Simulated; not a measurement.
W₂N₃:
```yaml
crystal:
  lattice:
    - [2.88957, 0.00000, 0.00000]
    - [-1.44478, 2.50244, 0.00000]
    - [0.00000, 0.00000, 37.00000]
  atoms:
    - { symbol: N, position: [0.33333, 0.66667, 0.43062] }
    - { symbol: W, position: [0.00000, 0.00000, 0.46053] }
    - { symbol: N, position: [0.33333, 0.66667, 0.50000] }
    - { symbol: W, position: [0.00000, 0.00000, 0.53947] }
    - { symbol: N, position: [0.33333, 0.66667, 0.56938] }
```
Free-standing layer in the xy plane with vacuum along z and no interaction between images.

Relaxed with r²SCAN+D4. Special points in fractions of this cell's reciprocal vectors: Γ (0.000, 0.000, 0.000); M (0.500, 0.000, 0.000); K (0.333, 0.333, 0.000).

Problem. List the band energies nearest the Fermi level at these points for r²SCAN+D4 with spin–orbit coupling in a plane-wave PAW code.

Solution. In eV from the Fermi level; about four levels below and three above (degenerate sets whole), none deeper than 8.9 eV; points with the same levels are listed once.

```csv
k,below,above
Γ,-3.64 -3.64 -2.54 -2.54,0.53 0.53 0.64 0.64
M,-2.62 -2.62 -0.27 -0.27,0.42 0.42 2.88 2.88
K,-1.99 -1.99 -1.99 -1.83 -0.93 -0.48,1.15 1.15 2.19
```

Space group P-6m2 (prismatic M2X3-type). The layer was typed in or built on a layer type; whether it exists free-standing was not checked. The r²SCAN+D4 relaxation kept the symmetry of its start; its stability against distortions is not shown here. The workflow began spin-polarised and lost its moments.

Potentials: the later of the program's two PAW sets.
